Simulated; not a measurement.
Relaxed-ion elastic tensor of ReW (L1₀ or tetragonal B2, P4/mmm) in GPa (Voigt order), PBEsol in a plane-wave PAW code; density 20.16 g/cm³, 15.24 Å³ per atom.

```
 493   211   321   0.0   0.0   0.0
 211   493   321   0.0   0.0   0.0
 321   321   404   0.0   0.0   0.0
 0.0   0.0   0.0   137   0.0   0.0
 0.0   0.0   0.0   0.0   137   0.0
 0.0   0.0   0.0   0.0   0.0  59.3
```

Question: Is the crystal mechanically stable?

Answer: Yes: the smallest eigenvalue of C is 59.3 GPa.

Question: Work out the Voigt, Reuss and Hill averages.

Answer: K_V = 344, K_R = 344, K_H = 344; G_V = 103, G_R = 77.2, G_H = 89.9 GPa.

Question: Give Young's modulus, Poisson's ratio, Pugh's ratio and the universal anisotropy index.

Answer: E = 9KG/(3K + G) = 248 GPa; ν = 0.38; K/G = 3.83 (ductile by the Pugh limit of 1.75); A_U = 5G_V/G_R + K_V/K_R − 6 = 1.64.

Question: Estimate the sound speeds and the Debye temperature.

Answer: v_l = √((K + 4G/3)/ρ) = 4800 m/s, v_t = √(G/ρ) = 2110 m/s, mean 2380 m/s; Θ = (h/k)(3n/4πV)^(1/3) v_m = 286 K.

Question: How much does each axis shrink under pressure?

Answer: Linear compressibilities β_i = Σ_j S_ij (j = 1 to 3): x 1.1, y 1.1, z 0.80 per TPa.

The cell is a constructed one: a structure type filled with these elements; neither database checked (COD, Materials Project) lists it. Whether it is the stable phase at ambient conditions was not checked. The cell was relaxed with PBEsol under the symmetry of its start; its stability against distortions is not shown here. No spin polarisation was allowed. As this level gives no gap, shear constants depend on the k-mesh and smearing (Fermi–Dirac, 0.1 eV here). Spin–orbit coupling is left out wherever it is not named.

Potentials: the earlier of the program's two PAW sets. The files were generated under PBE; for other functionals the program regenerates the frozen cores, and for LDA and PBEsol the local potential too.
